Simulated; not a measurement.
A starting guess for W₂N:

```yaml
crystal:
  lattice:
    - [2.91315, 0.00000, 0.00000]
    - [-1.45658, 2.52286, 0.00000]
    - [0.00000, 0.00000, 4.69952]
  atoms:
    - { symbol: N, position: [0.00000, 0.00000, 0.00000] }
    - { symbol: W, position: [0.33333, 0.66667, 0.25200] }
    - { symbol: W, position: [0.66667, 0.33333, 0.74800] }
```

### Question
What pressure and largest force component does the unnamed program at the PBEsol level (PAW) find here?

### Answer
24.4 GPa and 2.32 eV/Å.

### Question
Cell and atoms are relaxed under the start's symmetry. What changes?

### Answer
The volume grows by 4.4 % and the energy changes by -162 meV/atom; space group P-3m1. Structure at the end of this first relaxation, on a coarse k-mesh:
```yaml
crystal:
  lattice:
    - [2.80592, 0.00000, 0.00000]
    - [-1.40296, 2.43000, 0.00000]
    - [0.00000, 0.00000, 5.28622]
  atoms:
    - { symbol: N, position: [0.00000, 0.00000, 0.00000] }
    - { symbol: W, position: [0.33333, 0.66667, 0.26888] }
    - { symbol: W, position: [0.66667, 0.33333, 0.73112] }
```

A made-up cell: these elements were put on the sites of a structure type; neither database checked (COD, Materials Project) lists it. Whether it is the stable phase at ambient conditions was not checked. Symmetry was held in the PBEsol relaxation; its stability against distortions is not shown here. No spin polarisation was allowed. Scalar-relativistic: spin–orbit coupling is off unless named, which matters more the heavier the elements.

Potentials: the earlier of the program's two PAW sets. The files were generated under PBE; for other functionals the program regenerates the frozen cores, and for LDA and PBEsol the local potential too.
